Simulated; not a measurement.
HfSiO₄ (zircon type, space group I4_1/amd)

```
CELL_PARAMETERS angstrom
     -3.32272     3.32272     3.00709
      3.32272    -3.32272     3.00709
      3.32272     3.32272    -3.00709
ATOMIC_POSITIONS crystal
  O  0.13473 0.31893 0.81580
  O  0.61527 0.93107 0.68420
  O  0.24687 0.93107 0.31580
  O  0.50313 0.31893 0.18420
  O  0.68107 0.86527 0.18420
  O  0.06893 0.75313 0.68420
  O  0.06893 0.38473 0.31580
  O  0.68107 0.49687 0.81580
  Si 0.50000 0.50000 0.00000
  Si 0.25000 0.75000 0.50000
  Hf 0.75000 0.25000 0.50000
  Hf 0.00000 0.00000 0.00000
```

Calculation: PBE (plane waves to 420 eV, PAW, scalar-relativistic). DFPT wavenumbers on a 6×6×6 k mesh, in cm⁻¹; i marks imaginary ones, q is in fractions of the reciprocal vectors of the cell shown, and the three acoustic modes at Γ are left out. The non-analytic (LO-TO) term is not included, so polar modes at Γ have their transverse values. HfSiO4 is run without spin polarisation. HfSiO4 was relaxed with its symmetry unable to fall. Relaxed HfSiO4 has the space group of a phase filed in the COD or a table of measured cells, and wasn't matched to it further. Spin-orbit coupling is left out, though Hf is heavy.

Q: Is the structure dynamically stable at Γ?

A: No imaginary mode at these points (lowest 145 cm⁻¹ at Γ); other wave vectors were not tested.

Q: Predict the phonon wavenumbers at Γ.

A: 
| q | wavenumbers (cm⁻¹) |
|---|---|
| Γ | 145, 146, 158 (×2), 206 (×2), 231 (×2), 248, 257, 277, 323 (×2), 364 (×2), 382, 396, 411 (×2), 423, 522 (×2), 547, 571, 611, 833 (×2), 889 (×2), 906, 936, 943, 978 |
